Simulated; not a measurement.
Molecular dynamics on a 1×1×1 supercell (6 atoms) of TiAsTe (Immm), relaxed with r2SCAN. Forces come from PBEsol: a Nosé-Hoover thermostat at fixed volume, 200 K, steps of 1.5 fs. Spin polarisation is off, nuclei are classical, and the run is far too short for thermal averages.

```yaml
crystal:
  lattice:
    - [-1.7975368774, 2.6333044754, 6.4306627968]
    - [1.7975368774, -2.6333044754, 6.4306627968]
    - [1.7975368774, 2.6333044754, -6.4306627968]
  atoms:
    - { symbol: Ti, position: [0.1177853399, 0.6177853399, 0.5] }
    - { symbol: Ti, position: [0.8822146601, 0.3822146601, 0.5] }
    - { symbol: Te, position: [0.2893341853, 0.2893341853, 0.0] }
    - { symbol: Te, position: [0.7106658147, 0.7106658147, 0.0] }
    - { symbol: As, position: [0.2530589559, 0.0, 0.2530589559] }
    - { symbol: As, position: [0.7469410441, 0.0, 0.7469410441] }
kpoints:
  mp_grid: { grid: [4, 4, 4] }
hamiltonian:
  xc: pbesol
scf:
  occupations: { method: fermi_dirac, width: 0.02 }
md:
  ensemble: nvt_nose_hoover
  temperature: 200
  timestep: 1.5
  n_steps: 40
  initial_velocities: maxwell_boltzmann
  seed: 5346
```

Command: `dft run input.yaml --threads 4 --pin off --max-ram 4608MiB --backend cpu --events-out ev --progress --plain --runs-dir out`. Wall time 3.3 min on 4 threads of Arm Neoverse N1, with other jobs on the host; peak host memory 0.63 GiB.

```csv
step,t (fs),T (K),free energy F from step 0 (meV/atom),kinetic energy (meV/atom),largest force (eV/Å)
0,0,200,0.0,21.5,0.17
1,1.5,199,0.1,21.5,0.22
2,3,197,0.3,21.2,0.29
3,4.5,194,0.7,20.9,0.36
4,6,190,1.1,20.4,0.43
5,7.5,184,1.7,19.8,0.49
6,9,178,2.4,19.1,0.55
7,10.5,170,3.2,18.3,0.61
8,12,162,4.1,17.5,0.67
9,13.5,154,5.0,16.6,0.72
10,15,145,6.0,15.6,0.76
11,16.5,135,7.0,14.6,0.80
12,18,126,8.0,13.6,0.84
13,19.5,116,9.1,12.5,0.87
14,21,107,10.1,11.5,0.90
15,22.5,98,11.1,10.6,0.92
16,24,89,12.0,9.6,0.94
17,25.5,81,12.9,8.8,0.95
18,27,74,13.7,8.0,0.96
19,28.5,67,14.5,7.2,0.96
20,30,61,15.1,6.6,0.96
21,31.5,56,15.7,6.1,0.95
22,33,52,16.2,5.6,0.94
23,34.5,49,16.5,5.2,0.92
24,36,46,16.8,5.0,0.90
25,37.5,45,17.0,4.8,0.88
26,39,44,17.1,4.8,0.85
27,40.5,45,17.1,4.8,0.82
28,42,46,17.0,4.9,0.78
29,43.5,47,16.8,5.1,0.75
30,45,50,16.6,5.4,0.71
31,46.5,53,16.3,5.7,0.67
32,48,57,15.9,6.1,0.64
33,49.5,61,15.5,6.5,0.64
34,51,65,15.1,7.0,0.64
35,52.5,70,14.6,7.6,0.63
36,54,75,14.2,8.1,0.63
37,55.5,80,13.7,8.6,0.62
38,57,85,13.2,9.2,0.61
39,58.5,91,12.7,9.8,0.60
40,60,96,12.3,10.3,0.59
```

The temperature starts at 200 K, is lowest at step 26 (44 K, 39 fs) and ends at 96 K. The thermostat hasn't had time to restore it. The atoms start on their lattice sites with kinetic energy alone, so much of it first passes into potential energy. By the last step the atoms have moved 0.07 Å in the root mean square, the drift of the whole cell taken out, 0.09 Å at most.

Positions (Å) and forces (eV/Å) at step 40:
```
Ti   1.785  -0.033   1.510     0.208   0.334   0.074
Ti   0.017   2.673   4.948    -0.092  -0.289  -0.320
Te  -0.028  -0.008   3.731     0.119  -0.005   0.023
Te  -0.001  -0.047   9.118     0.016   0.340   0.215
As  -0.046   1.408  -0.032     0.285  -0.454   0.239
As   0.091   3.948   0.036    -0.536   0.073  -0.231
```
